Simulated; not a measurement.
A starting guess for MgS:

```xyz
4
Lattice="4.1062 0.0000 0.0000 0.0000 4.1062 0.0000 0.0000 0.0000 5.1742" Properties=species:S:1:pos:R:3 pbc="T T T"
Mg     2.0531     0.0000     1.2253
Mg     0.0000     2.0531     3.9490
S      0.0000     0.0000     0.0000
S      2.0531     2.0531     0.0000
```

Question: What pressure and largest force component does PBE+D3(BJ) in a plane-wave PAW code find here?

Answer: 11.0 GPa and 0.56 eV/Å.

Question: Cell and atoms are relaxed under the start's symmetry. What changes?

Answer: The volume grows by 13.7 % and the energy changes by -751 meV/atom; space group P4/nmm. Structure at the end of this first relaxation, on a coarse k-mesh:
```xyz
4
Lattice="4.8892 0.0000 0.0000 0.0000 4.8892 0.0000 0.0000 0.0000 4.1507" Properties=species:S:1:pos:R:3 pbc="T T T"
Mg     2.4446     0.0000     0.2992
Mg     0.0000     2.4446     3.8515
S      0.0000     0.0000     0.0000
S      2.4446     2.4446     0.0000
```

The cell is a constructed one: a structure type filled with these elements; neither database checked (COD, Materials Project) lists it. COD files the formula under space group No. 225, so this cell is another polymorph or a model. Whether it is the stable phase at ambient conditions was not checked. Symmetry was held in the PBE+D3(BJ) relaxation; its stability against distortions is not shown here.

Potentials: the later of the program's two PAW sets.
